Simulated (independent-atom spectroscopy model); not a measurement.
# X-ray reflectivity of Cr / Si

Calculated: specular X-ray reflectivity by Parratt recursion with Névot-Croce roughness and Henke factors; no beam divergence or background; θ is the grazing angle of incidence, not 2θ. Photon energy 10000 eV; layers from the top.

```tsv
layer	density (g/cm³)	thickness (nm)	roughness of its top (nm)
Cr	7.11	38.8	0.11
Si	2.33	substrate	0.36
```

(θ (°), log₁₀ R): (0.070, -0.01), (0.090, -0.02), (0.110, -0.02), (0.130, -0.03), (0.150, -0.03), (0.170, -0.04), (0.190, -0.05), (0.210, -0.06), (0.230, -0.07), (0.250, -0.09), (0.270, -0.12), (0.290, -0.20), (0.310, -0.52), (0.330, -0.66), (0.350, -1.19), (0.370, -1.02), (0.390, -1.22), (0.410, -1.76), (0.430, -1.37), (0.450, -1.48), (0.470, -2.12), (0.490, -1.85), (0.510, -1.66), (0.530, -1.99), (0.550, -2.55), (0.570, -2.05), (0.590, -1.95), (0.610, -2.34), (0.630, -2.83), (0.650, -2.30), (0.670, -2.20), (0.690, -2.55), (0.710, -3.11), (0.730, -2.57), (0.750, -2.41), (0.770, -2.67), (0.790, -3.32), (0.810, -2.88), (0.830, -2.61), (0.850, -2.76), (0.870, -3.36), (0.890, -3.23), (0.910, -2.83), (0.930, -2.85), (0.950, -3.31), (0.970, -3.61), (0.990, -3.08), (1.010, -2.97), (1.030, -3.25), (1.050, -3.85), (1.070, -3.40), (1.090, -3.12), (1.110, -3.25), (1.130, -3.78), (1.150, -3.78), (1.170, -3.33), (1.190, -3.30), (1.210, -3.65), (1.230, -4.11), (1.250, -3.61)

The reflectivity stays below one half from 0.31° on. Away from its ends the grid shows 12 minima deeper than 0.02 in log₁₀ R, and log₁₀ R is -3.6 at 1.25°.
